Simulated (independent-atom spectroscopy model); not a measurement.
## X-ray reflectivity of CoSi₂ / IrO₂ / In / InP

Simulated: specular X-ray reflectivity by Parratt recursion with Névot-Croce roughness and Henke factors; no beam divergence or background; θ is the grazing angle of incidence, not 2θ. Photon energy 8047.8 eV; layers from the top.

| layer | density (g/cm³) | thickness (nm) | roughness of its top (nm) |
| --- | --- | --- | --- |
| CoSi₂ | 4.89 | 18.1 | 0.7 |
| IrO₂ | 11.12 | 30 | 0.5 |
| In | 6.44 | 9.23 | 0.23 |
| InP | 4.81 | substrate | 0.84 |

(θ (°), log₁₀ R): (0.070, -0.02), (0.090, -0.02), (0.110, -0.03), (0.130, -0.03), (0.150, -0.04), (0.170, -0.05), (0.190, -0.05), (0.210, -0.06), (0.230, -0.08), (0.250, -0.09), (0.270, -0.12), (0.290, -0.16), (0.310, -0.23), (0.330, -0.42), (0.350, -1.07), (0.370, -0.88), (0.390, -0.44), (0.410, -0.40), (0.430, -0.59), (0.450, -1.18), (0.470, -1.66), (0.490, -1.85), (0.510, -1.72), (0.530, -1.86), (0.550, -1.48), (0.570, -1.35), (0.590, -1.64), (0.610, -2.13), (0.630, -2.00), (0.650, -2.11), (0.670, -2.71), (0.690, -2.86), (0.710, -2.70), (0.730, -2.91), (0.750, -2.58), (0.770, -2.23), (0.790, -2.17), (0.810, -2.34), (0.830, -2.76), (0.850, -3.13), (0.870, -3.03), (0.890, -3.15), (0.910, -3.47), (0.930, -3.11), (0.950, -2.89), (0.970, -3.09), (0.990, -3.52), (1.010, -3.03), (1.030, -2.73), (1.050, -2.79), (1.070, -3.20), (1.090, -4.35), (1.110, -4.18), (1.130, -3.93), (1.150, -4.16), (1.170, -3.72), (1.190, -3.36), (1.210, -3.32), (1.230, -3.55), (1.250, -3.94)

The reflectivity stays below one half from 0.33° on. Away from its ends the grid shows 11 minima deeper than 0.02 in log₁₀ R, and log₁₀ R is -3.9 at 1.25°. Above the critical angle this step would barely resolve the fastest fringes.
